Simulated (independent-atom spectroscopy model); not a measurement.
# X-ray reflectivity of V / ZnSe / BN / CaF₂ / Si

Model calculation of the specular X-ray reflectivity by Parratt recursion with Névot-Croce roughness and Henke factors; no beam divergence or background; θ is the grazing angle of incidence, not 2θ. Photon energy 17479.3 eV; layers from the top.

| layer | density (g/cm³) | thickness (nm) | roughness of its top (nm) |
| --- | --- | --- | --- |
| V | 5.97 | 3.1 | 0.39 |
| ZnSe | 5.1 | 6.34 | 0.88 |
| BN | 1.8 | 40.5 | 0.39 |
| CaF₂ | 2.81 | 9.81 | 0.75 |
| Si | 2.33 | substrate | 0.46 |

| θ (°) | log₁₀ R |
| --- | --- |
| 0.06 | -0.01 |
| 0.07 | -0.02 |
| 0.08 | -0.02 |
| 0.09 | -0.03 |
| 0.1 | -0.03 |
| 0.11 | -0.19 |
| 0.12 | -0.14 |
| 0.13 | -0.19 |
| 0.14 | -0.40 |
| 0.15 | -0.35 |
| 0.16 | -0.43 |
| 0.17 | -0.69 |
| 0.18 | -0.75 |
| 0.19 | -0.82 |
| 0.2 | -1.08 |
| 0.21 | -1.35 |
| 0.22 | -1.47 |
| 0.23 | -1.67 |
| 0.24 | -2.01 |
| 0.25 | -2.36 |
| 0.26 | -2.28 |
| 0.27 | -2.23 |
| 0.28 | -2.43 |
| 0.29 | -2.25 |
| 0.3 | -2.01 |
| 0.31 | -2.08 |
| 0.32 | -2.23 |
| 0.33 | -2.08 |
| 0.34 | -2.01 |
| 0.35 | -2.17 |
| 0.36 | -2.32 |
| 0.37 | -2.27 |
| 0.38 | -2.30 |
| 0.39 | -2.50 |
| 0.4 | -2.68 |
| 0.41 | -2.76 |
| 0.42 | -2.88 |
| 0.43 | -3.10 |
| 0.44 | -3.40 |
| 0.45 | -3.63 |
| 0.46 | -3.56 |
| 0.47 | -3.62 |
| 0.48 | -3.78 |
| 0.49 | -3.43 |
| 0.5 | -3.24 |
| 0.51 | -3.33 |
| 0.52 | -3.36 |
| 0.53 | -3.16 |
| 0.54 | -3.12 |
| 0.55 | -3.26 |

The reflectivity stays below one half from 0.14° on. Away from its ends the grid shows 9 minima deeper than 0.02 in log₁₀ R, and log₁₀ R is -3.3 at 0.55°. Above the critical angle this step would barely resolve the fastest fringes.
